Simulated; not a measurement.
GaAs (zinc blende, F-43m), LDA (plane waves, PAW): ε∞ = 14.0, cell volume 43.97 Å³. Infrared-active transverse modes:

```json
[
 {"ω_TO (cm⁻¹)": "269.0", "oscillator strength S_xx (e²/amu)": "0.1175"}
]
```

Problem. Compute the static dielectric constant.

Solution. Each mode adds (4.921e7/V) S/ω²: 1.82. So ε0 = 15.8.

Problem. What LO frequency does the Lyddane–Sachs–Teller relation give?

Solution. ω_LO = ω_TO √(ε0/ε∞) = 286 cm⁻¹.

The LDA relaxation kept the symmetry of its start. Scalar-relativistic: spin–orbit coupling is off unless named, which matters more the heavier the elements.

Potentials: the earlier of the program's two PAW sets. The files were generated under PBE; for other functionals the program regenerates the frozen cores, and for LDA and PBEsol the local potential too.
